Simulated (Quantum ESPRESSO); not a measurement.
```
CdCO3
1.0
    2.47612     1.42959     5.43945
   -2.47612     1.42959     5.43945
    0.00000    -2.85918     5.43945
Cd C O
2 2 6
Direct
  0.00000   0.00000   0.00000
  0.50000   0.50000   0.50000
  0.25000   0.25000   0.25000
  0.75000   0.75000   0.75000
  0.25000   0.98937   0.51063
  0.75000   0.01063   0.48937
  0.51063   0.25000   0.98937
  0.48937   0.75000   0.01063
  0.98937   0.51063   0.25000
  0.01063   0.48937   0.75000
```
Geometry: a computed entry of the Materials Project; it was not checked against measured cells. It is CdCO3 in R-3c; whether this form has been observed was not checked. Stability against distortions was not tested.

A lattice sum over point charges, one formal value an element (Cd +2, C +4, O -2), with no Sternheimer factor, costs far less than a self-consistent run. Taken along the main axis of each site's self-consistent tensor, it gives:

```
site             V along that axis, point charges (a.u.)
---------------  ---------------------------------------
Cd (atoms 1, 2)                                   -0.016
C (atoms 3, 4)                                     0.385
```

Task: How do the values of the PAW reconstruction of the field gradient on a scalar-relativistic PBE ground state (a modified build of Quantum ESPRESSO, JTH datasets) compare?

Result: 
| site | Vzz, PAW (a.u.) | PAW over point charges |
|---|---|---|
| Cd | -0.160 | 10 |
| C | 0.347 | 0.9 |
  Cores are frozen. Against all-electron runs on small test molecules, this scheme's |Vzz| missed by +9 % on C, −2 to +6 % on O. Cd had no test against all-electron runs. Where η passes 0.9 the sign of Vzz means little.
